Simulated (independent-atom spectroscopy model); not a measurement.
## X-ray reflectivity of Ga₂O₃ / Ni / LiF / HfO₂ / GaN

Model calculation of the specular X-ray reflectivity by Parratt recursion with Névot-Croce roughness and Henke factors; no beam divergence or background; θ is the grazing angle of incidence, not 2θ. Photon energy 8047.8 eV; layers from the top.

```tsv
layer	density (g/cm³)	thickness (nm)	roughness of its top (nm)
Ga₂O₃	5.78	26.8	0.51
Ni	8.21	2.66	0.49
LiF	2.54	3.13	0.79
HfO₂	9.54	19.5	0.86
GaN	6.15	substrate	0.89
```

(θ (°), log₁₀ R): (0.070, 0.00), (0.090, -0.01), (0.110, -0.01), (0.130, -0.01), (0.150, -0.01), (0.170, -0.01), (0.190, -0.01), (0.210, -0.01), (0.230, -0.02), (0.250, -0.02), (0.270, -0.03), (0.290, -0.03), (0.310, -0.05), (0.330, -0.12), (0.350, -0.88), (0.370, -0.32), (0.390, -1.57), (0.410, -0.53), (0.430, -0.78), (0.450, -2.27), (0.470, -1.96), (0.490, -1.30), (0.510, -1.03), (0.530, -1.15), (0.550, -1.76), (0.570, -2.09), (0.590, -1.61), (0.610, -1.49), (0.630, -1.50), (0.650, -1.63), (0.670, -2.00), (0.690, -2.34), (0.710, -1.90), (0.730, -1.70), (0.750, -1.74), (0.770, -1.97), (0.790, -2.35), (0.810, -2.94), (0.830, -2.81), (0.850, -2.28), (0.870, -2.07), (0.890, -2.10), (0.910, -2.38), (0.930, -2.97), (0.950, -4.04), (0.970, -3.33), (0.990, -2.87), (1.010, -2.65), (1.030, -2.63), (1.050, -2.83), (1.070, -3.40), (1.090, -5.52), (1.110, -3.65), (1.130, -3.35), (1.150, -3.32), (1.170, -3.33), (1.190, -3.39), (1.210, -3.63), (1.230, -4.19), (1.250, -4.24)

The reflectivity stays below one half from 0.35° on. Away from its ends the grid shows 8 minima deeper than 0.02 in log₁₀ R, and log₁₀ R is -4.2 at 1.25°.
